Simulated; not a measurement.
An input:

Input:
```yaml
crystal:
  lattice:
    - [5.5798481513, 0.0, 0.0]
    - [0.0, 5.5798481513, 0.0]
    - [0.0, 0.0, 5.5798481513]
  atoms:
    - { symbol: Zn, position: [0.25, 0.0, 0.5] }
    - { symbol: Zn, position: [0.75, 0.0, 0.5] }
    - { symbol: Zn, position: [0.5, 0.25, 0.0] }
    - { symbol: Zn, position: [0.5, 0.75, 0.0] }
    - { symbol: Zn, position: [0.0, 0.5, 0.25] }
    - { symbol: Zn, position: [0.0, 0.5, 0.75] }
    - { symbol: O, position: [0.75, 0.5, 0.0] }
    - { symbol: O, position: [0.25, 0.5, 0.0] }
    - { symbol: O, position: [0.0, 0.75, 0.5] }
    - { symbol: O, position: [0.0, 0.25, 0.5] }
    - { symbol: O, position: [0.5, 0.0, 0.75] }
    - { symbol: O, position: [0.5, 0.0, 0.25] }
kpoints:
  mp_grid: { grid: [5, 5, 5] }
  band_path:
    path:
      - [[0.0, 0.0, 0.0], [0.0, 0.5, 0.0], [0.5, 0.5, 0.0], [0.0, 0.0, 0.0], [0.5, 0.5, 0.5], [0.0, 0.5, 0.0]]  # Γ-X-M-Γ-R-X
      - [[0.5, 0.5, 0.5], [0.5, 0.5, 0.0]]  # R-M
      - [VBM, CBM]
    npoints: 18
hamiltonian:
  xc: r2scan
  pseudopotentials: { paw: { folder: ./paw }, kind: paw }
scf:
  n_extra_bands: 24
  convergence: { dr2_threshold: 0.0000000001 }
  occupations: { method: fixed }
checkpoint: { write: static.run }
output:
  forces: true
  stress: true
  eigenvalues: true
  cutoff_correction: 700 eV
  dos:
    e_range: [-15.0, 12.0]
    de: 0.05
    nscf_kmesh: { grid: [8, 8, 8] }
    projected: { site_lists: { cell: [O, Zn] } }
```

How many symmetry operations and irreducible k-points will the run report?

48 operations, 10 of 125 k-points.

With a cutoff of 500 eV, how many plane waves at Γ?

4385.

It took roughly 5 core-minutes on shared server cores.

Space group Pm-3n. The start of the workflow was typed in or built on a structure type; neither database checked (COD, Materials Project) lists it. It is not the phase usual at ambient conditions (space group No. 186). Symmetry was held in the r²SCAN relaxation; its stability against distortions is not shown here.

Potentials: the earlier of the program's two PAW sets. The files were generated under PBE; for other functionals the program regenerates the frozen cores, and for LDA and PBEsol the local potential too.

The program is a plane-wave DFT code.
